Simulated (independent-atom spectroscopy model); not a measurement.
# Ion backscattering of Dy₃GaNiSe₇

Material: Dy₃GaNiSe₇, density 6.916 g/cm³ (from a DFT-relaxed cell). Simulated ion backscattering from a thin film (Rutherford cross sections with L'Ecuyer screening, mean atomic weights, no energy loss or resonances); ideal resolution, and atoms about as light as the ion give no peak.

Conditions: 2 MeV ⁷Li ions, scattering angle 170°.

```tsv
energy (keV)	assignment	relative intensity	kinematic factor	cross section (b/sr)
1242	Ni	5.9	0.6208	2.24
1340	Ga	7.3	0.6698	2.77
1404	Se	61.9	0.7021	3.34
1685	Dy	100.0	0.8424	12.6
```
